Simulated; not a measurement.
Property card for BiTeBr

BiTeBr:
Space group P3m1 (No. 156); a = 4.2957 Å, b = 4.2957 Å, c = 6.6799 Å, α = 90.00°, β = 90.00°, γ = 120.00°

| atom | site | symmetry | x | y | z |
|---|---|---|---|---|---|
| Bi | 1a | 3m. | 0.0000 | 0.0000 | 0.0069 |
| Te | 1b | 3m. | 0.3333 | 0.6667 | 0.2660 |
| Br | 1c | 3m. | 0.6667 | 0.3333 | 0.7271 |

Space group P3m1 (No. 156); conventional cell a = 4.296 Å, b = 4.296 Å, c = 6.680 Å, α = 90.00°, β = 90.00°, γ = 120.00°.

Method: DFT-r²SCAN+D4 with PAW potentials. Geometry: relaxed at this level of theory. Other levels are named where they apply.

**Cell and energy**

```
Property                                                            Result
-----------------------------------------------------  -------------------
Volume per atom                                                   35.58 Å³
Density                                                         6.48 g/cm³
Formation energy from the elements (no fitted shifts)  -53 kJ/mol of atoms
```

**Electronic structure**

```
Quantity                                                          Result
-------------------------------  ---------------------------------------
Band gap                           1.48 eV (smallest direct gap 1.50 eV)
Valence-band maximum             on the H–A line, 91 % of the way from H
Conduction-band minimum                                             at A
Electron effective mass           0.16, 0.16, 0.73 mₑ (principal values)
Hole effective mass                0.53, 0.63, 6.8 mₑ (principal values)
HSE06 gap on the r²SCAN+D4 cell                                  1.73 eV
Gap with spin–orbit coupling                                     0.53 eV
```

**Mechanics**

```
Property                              Result
----------------------------------  --------
Bulk modulus (Birch–Murnaghan fit)  17.4 GPa
Pressure derivative B′                  10.9
```

**Charges**

```
Quantity                                Value
-------------  ------------------------------
Bader charges  Bi +1.00, Te -0.41, Br -0.59 e
```

The first step of the workflow began from a Materials Project structure, measured or hypothetical; the Crystallography Open Database copy checked does not list it. With Te and Br taken as one species the cell has the higher symmetry P-3m1, so it may be an ordered model of a mixed-site phase. Its standing as an ambient phase is unchecked. Symmetry was held in the r²SCAN+D4 relaxation; whether a distortion lowers the energy is not shown. The references are the lowest solids computed at this level, not always the standard phases. Spin–orbit coupling is left out wherever it is not named.

Potentials: the later of the program's two PAW sets.
